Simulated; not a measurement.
# A disordered cell of LaOF beside its crystal

All numbers are calculated (PBEsol, no spin polarisation, no spin-orbit coupling; PAW set soft_2, 420 eV), not measured. The crystal was solved on a k mesh of 6×6×4 points, the disordered cell on 2×2×2.

The crystal, relaxed (space group 129):

```cif
data_structure
_symmetry_space_group_name_H-M 'P4/nmm:1'
_symmetry_Int_Tables_number 129
_cell_length_a 3.9508
_cell_length_b 3.9508
_cell_length_c 5.9750
_cell_angle_alpha 90.000
_cell_angle_beta 90.000
_cell_angle_gamma 90.000
_cell_volume 93.26
loop_
_atom_site_label
_atom_site_type_symbol
_atom_site_symmetry_multiplicity
_atom_site_Wyckoff_symbol
_atom_site_fract_x
_atom_site_fract_y
_atom_site_fract_z
_atom_site_occupancy
La1 La 2 c 0.50000 0.00000 0.20851 1
O1 O 2 a 0.00000 0.00000 0.00000 1
F1 F 2 c 0.50000 0.00000 0.61367 1
```

24 atoms were packed at random into a cubic cell of 8 % more volume than the crystal, run there for 480 fs with a thermostat set to 3794 K, cooled for 480 fs (to 500 K at the end) and relaxed with the volume free. That is too short for the atoms to find their places (mean square shift in the hot run: La 0.3, O 2.5, F 2.3 Å²), so the result is one frozen random packing, not an equilibrated glass.

| neighbours | within (Å) | crystal, mean (range) | disordered, mean (range) | mean distance, crystal (Å) | mean distance, disordered (Å) |
| --- | --- | --- | --- | --- | --- |
| O around La | 3.04 | 4.0 | 3.9 (3 to 5) | 2.34 | 2.42 |
| F around La | 3.15 | 5.0 | 3.9 (2 to 6) | 2.88 | 2.61 |

The disordered cell lies 0.09 eV an atom above the crystal and takes 0 % more volume. Its gap on the mesh is 3.65 eV, against 4.28 eV in the crystal. Bader charges: La 2.05 to 2.17 e, O -1.34 to -1.28 e, F -0.82 to -0.79 e.

The disordered cell:

```
LaOF disordered
1.0
     7.2100    0.0000    0.0000
     0.0000    7.2100    0.0000
     0.0000    0.0000    7.2100
F La O
8 8 8
Direct
  0.5029 0.9784 0.1167
  0.8404 0.9455 0.3679
  0.3680 0.3330 0.6282
  0.8478 0.6968 0.0775
  0.1811 0.1375 0.3658
  0.7368 0.4418 0.4439
  0.8179 0.2192 0.1137
  0.5798 0.5688 0.8465
  0.2770 0.6727 0.6931
  0.0931 0.4420 0.1504
  0.5253 0.2383 0.9171
  0.0257 0.2123 0.6671
  0.5580 0.1413 0.4129
  0.0771 0.9376 0.1081
  0.8225 0.7185 0.6390
  0.5501 0.6602 0.2134
  0.2052 0.1894 0.9497
  0.4356 0.3749 0.2026
  0.7150 0.1112 0.6938
  0.2678 0.6920 0.0404
  0.0039 0.4880 0.8082
  0.0523 0.8969 0.7725
  0.5006 0.8123 0.4915
  0.0830 0.6228 0.4353
```

Caveats: relaxed at the zone centre alone, so forces of up to 0.3 eV/Å are left on the mesh used here; the cell was held cubic, which leaves uneven stresses of up to 2.0 GPa; so small a difference in energy isn't settled by these runs; one small cell; the crystal itself isn't shown to be the stable phase.

Wall times, where recorded: PBEsol cell relaxation (3 runs, 6 to 24 atoms), 6.7 to 12 s each; PBEsol single point (24 atoms), 26 s; PBEsol dynamics run (2 runs, 24 atoms), 3.8 min each. They ran on 8 threads of Arm Neoverse V2. Launch command: `dft run input.yaml --threads 8 --pin off --max-ram 14336MiB --backend cpu --events-out ev --progress --plain --runs-dir out`. The times give a sense of scale, and aren't a controlled comparison. The hosts were shared, so the times are rough. The program was a development build.
